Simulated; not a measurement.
SnF$_{4}$ in space group I4/mmm (No. 139; Sn on 2a, F on 4e, F on 4c) under volume change, plane-wave PAW r²SCAN+D4, shape and atoms relaxed at each volume.

```json
[
 {"V (Å³/atom)": "11.715", "E − E(relaxed) (meV/atom)": "17.7", "P (GPa)": "5.64", "gap on the k-mesh (eV)": "4.40"},
 {"V (Å³/atom)": "12.101", "E − E(relaxed) (meV/atom)": "7.1", "P (GPa)": "3.23", "gap on the k-mesh (eV)": "4.32"},
 {"V (Å³/atom)": "12.487", "E − E(relaxed) (meV/atom)": "[?]", "P (GPa)": "[?]", "gap on the k-mesh (eV)": "[?]"},
 {"V (Å³/atom)": "12.873", "E − E(relaxed) (meV/atom)": "0.0", "P (GPa)": "0.00", "gap on the k-mesh (eV)": "4.22"},
 {"V (Å³/atom)": "13.259", "E − E(relaxed) (meV/atom)": "1.3", "P (GPa)": "-0.99", "gap on the k-mesh (eV)": "4.19"},
 {"V (Å³/atom)": "13.646", "E − E(relaxed) (meV/atom)": "4.6", "P (GPa)": "-1.72", "gap on the k-mesh (eV)": "4.17"},
 {"V (Å³/atom)": "14.032", "E − E(relaxed) (meV/atom)": "[?]", "P (GPa)": "[?]", "gap on the k-mesh (eV)": "[?]"}
]
```

**Question.** Complete the blanks.

**Answer.** 
- 12.487, E − E(relaxed) (meV/atom): 1.6
- 12.487, P (GPa): 1.38
- 12.487, gap on the k-mesh (eV): 4.26
- 14.032, E − E(relaxed) (meV/atom): 9.4
- 14.032, P (GPa): -2.19
- 14.032, gap on the k-mesh (eV): 4.17

**Question.** What does a third-order Birch–Murnaghan fit give for V₀, B₀ and B′?

**Answer.** V₀ = 12.88 Å³/atom, B₀ = 39.1 GPa, B′ = 9.4.

**Question.** How does the gap respond to pressure near equilibrium?

**Answer.** dE_g/d ln V ≈ -1.2 eV, so dE_g/dP = −(dE_g/d ln V)/B₀ ≈ 31 meV/GPa (for the gap sampled on this mesh).

The first step of the workflow began from a Materials Project structure, measured or hypothetical; the Crystallography Open Database files this formula in space group No. 139, but the cells were not matched. Its standing as an ambient phase is unchecked. Symmetry was held in the r²SCAN+D4 relaxation; whether a distortion lowers the energy is not shown. Spin–orbit coupling is left out wherever it is not named.

Potentials: the later of the program's two PAW sets.
